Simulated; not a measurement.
One crystal and one scan (energy against volume) at two levels, PBE-D3(BJ) (plane waves to 420 eV, PAW, scalar-relativistic) and r2SCAN+rVV10 (plane waves to 500 eV, PAW, scalar-relativistic), each from its own relaxed cell and on its own mesh. The cell shown is that of PBE-D3(BJ).

SnS2 (CdI2 type)

```
CELL_PARAMETERS angstrom
      3.66945     0.00000     0.00000
     -1.83473     3.17784     0.00000
      0.00000     0.00000     5.80763
ATOMIC_POSITIONS crystal
  Sn 0.00000 0.00000 0.00000
  S  0.33333 0.66667 0.25455
  S  0.66667 0.33333 0.74545
```

The volume is varied about the relaxed value V₀ at fixed cell shape. The atoms relax within the cell's symmetry.

E stands for the smeared free energy. SnS2 was relaxed with its symmetry unable to fall. The PAW data are the program's earlier set. With the shape held, the modulus is that of even scaling; a crystal free to change shape is softer. Percentages come from the unrounded values. Both scans cover V/V₀ from 0.940 to 1.060.

Results of PBE-D3(BJ):

```
Quantity                                                                     Result
---------------------------------------------------------------------------  ------
Lattice constant a (Å)                                                        3.669
Lattice constant c (Å)                                                        5.808
Relaxed volume (Å³/atom)                                                      22.57
Pressure at the smallest volume (GPa)                                          3.18
Energy cost of the largest compression (meV/atom)                              12.7
Energy cost of the largest expansion (meV/atom)                                10.1
Bulk modulus at fixed cell shape B₀ (third-order Birch-Murnaghan fit) (GPa)    44.5
```

Q: What does r2SCAN+rVV10 give for the same quantities?

A: 
| quantity | r2SCAN+rVV10 | PBE-D3(BJ) − r2SCAN+rVV10 |
|---|---|---|
| Lattice constant a (Å) | 3.661 | +0.008 (+0.2 %) |
| Lattice constant c (Å) | 5.965 | -0.157 (-2.6 %) |
| Relaxed volume (Å³/atom) | 23.08 | -0.51 (-2.2 %) |
| Pressure at the smallest volume (GPa) | 3.30 | -0.12 (-3.6 %) |
| Energy cost of the largest compression (meV/atom) | 13.5 | -0.8 (-6 %) |
| Energy cost of the largest expansion (meV/atom) | 10.7 | -0.6 (-6 %) |
| Bulk modulus at fixed cell shape B₀ (third-order Birch-Murnaghan fit) (GPa) | 46.2 | -1.7 (-3.8 %) |

PBE-D3(BJ) gives the higher value for: lattice constant a. PBE-D3(BJ) gives the lower value for: lattice constant c; relaxed volume; pressure at the smallest volume; energy cost of the largest compression; energy cost of the largest expansion; bulk modulus at fixed cell shape B₀.

(A scan under strain: stresses follow from slopes of the energy per volume, elastic moduli from its curvatures.)
